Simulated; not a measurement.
# Ti2COSe as a free-standing sheet: computed properties

Ti2COSe:
```
CELL_PARAMETERS angstrom
      3.11710     0.00000     0.00000
     -1.55855     2.69949     0.00000
      0.00000     0.00000    36.00000
ATOMIC_POSITIONS crystal
  O  0.00000 0.00000 0.42921
  Ti 0.33333 0.66667 0.45275
  C  0.66667 0.33333 0.48971
  Ti 0.00000 0.00000 0.52147
  Se 0.33333 0.66667 0.57079
```
The layer is periodic in x and y and isolated along z.

Method: the unnamed program at the r²SCAN+D4 level (PAW). Lattice and atoms are relaxed at this level; other levels are named.

**Structure**

```yaml
In-plane lattice: a = 3.117 Å
distance_between_the_outermost_nuclei: 5.10 Å
```

**Electronic structure**

```yaml
electronic_character: metallic
work_function: 5.24 from the upper, 5.27 eV from the lower vacuum level
step_of_the_vacuum_level_across_the_layer: 0.03 eV
Gap with spin–orbit coupling: none
```

Space group P3m1 (Janus MXene-type). The layer was typed in or built on a layer type; whether it exists free-standing was not checked. The r²SCAN+D4 relaxation kept the symmetry of its start; its stability against distortions is not shown here. No spin polarisation was allowed. Without spin polarisation and U, an open-shell compound can come out a false metal. Scalar-relativistic: spin–orbit coupling is off unless named, which matters more the heavier the elements.

Potentials: the later of the program's two PAW sets.
